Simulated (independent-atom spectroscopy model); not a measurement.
**X-ray reflectivity of Pt / SrTiO₃ / GaAs**

Simulated: specular X-ray reflectivity by Parratt recursion with Névot-Croce roughness and Henke factors; no beam divergence or background; θ is the grazing angle of incidence, not 2θ. Photon energy 6930.3 eV; layers from the top.

| layer | density (g/cm³) | thickness (nm) | roughness of its top (nm) |
| --- | --- | --- | --- |
| Pt | 20.39 | 37.3 | 0.73 |
| SrTiO₃ | 4.46 | 15 | 0.25 |
| GaAs | 5.32 | substrate | 0.85 |

```csv
θ (°),log₁₀ R
0.07,-0.01
0.09,-0.02
0.11,-0.02
0.13,-0.02
0.15,-0.03
0.17,-0.03
0.19,-0.03
0.21,-0.04
0.23,-0.04
0.25,-0.05
0.27,-0.05
0.29,-0.06
0.31,-0.06
0.33,-0.07
0.35,-0.07
0.37,-0.08
0.39,-0.08
0.41,-0.09
0.43,-0.10
0.45,-0.11
0.47,-0.11
0.49,-0.12
0.51,-0.14
0.53,-0.15
0.55,-0.17
0.57,-0.19
0.59,-0.21
0.61,-0.25
0.63,-0.30
0.65,-0.38
0.67,-0.48
0.69,-0.61
0.71,-0.75
0.73,-0.86
0.75,-0.96
0.77,-1.10
0.79,-1.20
0.81,-1.22
0.83,-1.30
0.85,-1.48
0.87,-1.58
0.89,-1.53
0.91,-1.54
0.93,-1.70
0.95,-1.92
0.97,-1.92
0.99,-1.81
1.01,-1.81
1.03,-1.99
1.05,-2.27
```

The reflectivity stays below one half from 0.65° on. Away from its ends the grid shows 2 minima deeper than 0.02 in log₁₀ R, and log₁₀ R is -2.3 at 1.05°.
